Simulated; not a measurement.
NiSb:
```cif
data_Ni2Sb2
_chemical_formula_sum 'Ni2 Sb2'
_space_group_name_H-M_alt 'P63/mmc'
_space_group_IT_number 194
_space_group_name_Hall '-P 6c 2c'
_cell_length_a 3.97416
_cell_length_b 3.97416
_cell_length_c 5.15929
_cell_angle_alpha 90.000
_cell_angle_beta 90.000
_cell_angle_gamma 120.000
loop_
_atom_site_label
_atom_site_type_symbol
_atom_site_symmetry_multiplicity
_atom_site_Wyckoff_symbol
_atom_site_fract_x
_atom_site_fract_y
_atom_site_fract_z
_atom_site_occupancy
Ni1 Ni 2 a 0.00000 0.00000 0.00000 1
Sb1 Sb 2 c 0.33333 0.66667 0.25000 1
```

Relaxed with PBE.

Q: Decompose the optical modes at the zone centre into irreducible representations, and say which are infrared and Raman allowed.

A: Point group 6/mmm: Γ_opt = A2u + B1g + B2u + E1u + E2g + E2u. Infrared: A2u, E1u. Raman: E2g.

Q: Assign frequencies (DFPT, PBE in a plane-wave PAW code).

A: E2u 126, E2g 127, B1g 138, A2u 153, E1u 202, B2u 246 cm⁻¹.

Subscripts of B labels follow the axes of the standard setting.

Space group P6_3/mmc (NiAs type). Symmetry was held in the PBE relaxation; of distortions, only those at the zone centre were tested. The workflow began spin-polarised and lost its moments. As this level gives no gap, phonon frequencies hold no LO–TO term and depend on the k-mesh and smearing (Fermi–Dirac, 0.1 eV here). Scalar-relativistic: spin–orbit coupling is off unless named, which matters more the heavier the elements.

Potentials: the later of the program's two PAW sets.
